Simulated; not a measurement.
A starting guess for C:

```
CELL_PARAMETERS angstrom
     -2.43500     2.43500     2.43500
      2.43500    -2.43500     2.43500
      2.43500     2.43500    -2.43500
ATOMIC_POSITIONS crystal
  C  0.32200 0.32200 0.32200
  C  0.00000 0.00000 0.67800
  C  0.00000 0.67800 0.00000
  C  0.67800 0.00000 0.00000
  C  0.00000 0.00000 0.32200
  C  0.67800 0.67800 0.67800
  C  0.00000 0.32200 0.00000
  C  0.32200 0.00000 0.00000
```

Question: What pressure and largest force component does DFT-r²SCAN with PAW potentials find here?

Answer: -0.2 GPa and 0.70 eV/Å.

Question: Cell and atoms are relaxed under the start's symmetry. What changes?

Answer: The volume shrinks by 0.7 % and the energy changes by -9 meV/atom; space group Im-3m. Structure at the end of this first relaxation, on a coarse k-mesh:
```
CELL_PARAMETERS angstrom
     -2.42925     2.42925     2.42925
      2.42925    -2.42925     2.42925
      2.42925     2.42925    -2.42925
ATOMIC_POSITIONS crystal
  C  0.32547 0.32547 0.32547
  C  0.00000 0.00000 0.67453
  C  0.00000 0.67453 0.00000
  C  0.67453 0.00000 0.00000
  C  0.00000 0.00000 0.32547
  C  0.67453 0.67453 0.67453
  C  0.00000 0.32547 0.00000
  C  0.32547 0.00000 0.00000
```

The start of the workflow was typed in or built on a structure type; neither database checked (COD, Materials Project) lists it. It is not the phase usual at ambient conditions (space group No. 194, 227). The cell was relaxed with r²SCAN under the symmetry of its start; whether a distortion lowers the energy is not shown.

Potentials: the earlier of the program's two PAW sets. The files were generated under PBE; for other functionals the program regenerates the frozen cores, and for LDA and PBEsol the local potential too.
